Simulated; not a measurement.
Formation energy from PBE minus that from PBEsol (eV/atom), each on its own relaxed cell (plane waves, PAW; no spin–orbit coupling, no Hubbard U), over 19 phases of the class «oxides of main-group metals» (here with silicon, a metalloid, and cadmium counted in): what sign and size do you expect?

Mean 0.06 eV/atom, median 0.06 eV/atom, mean absolute 0.06 eV/atom; eight in ten lie between 0.02 and 0.08 eV/atom, and 95 % are above zero.

Some cases that may be named, with their rank among the 19 from the lowest: SnO, zinc blende 0.00 eV/atom (rank 1); CdO, rock salt 0.04 eV/atom (rank 5); MgO, rock salt 0.06 eV/atom (rank 10); In2O3, bixbyite 0.07 eV/atom (rank 16); SiO2, rutile 0.17 eV/atom (rank 19).

The phases are those computed here (of each formula those with measured values and the lowest at some level), not a balanced benchmark, and neither functional is the truth. Pairs that end in unlike spin orders or unlike minima (c/a over 6 % apart, 30 % for weakly bound crystals), magnets with 4f shells, solids of gases and phases set aside for tests are left out.

Typed or built starts, not in the databases checked: SnO, zinc blende. Not the usual ambient phase: SnO, zinc blende; SiO2, rutile. Unstable at this level: SnO, zinc blende with PBEsol. All cells were relaxed under the symmetry of their starts (and spin orders); stability against distortions was not tested throughout. Spin–orbit coupling is left out wherever it is not named.

Potentials: the later of the program's two PAW sets.

The program is a plane-wave DFT code.

Formation energies count from the lowest solids of the elements computed at the same level, not from gases.
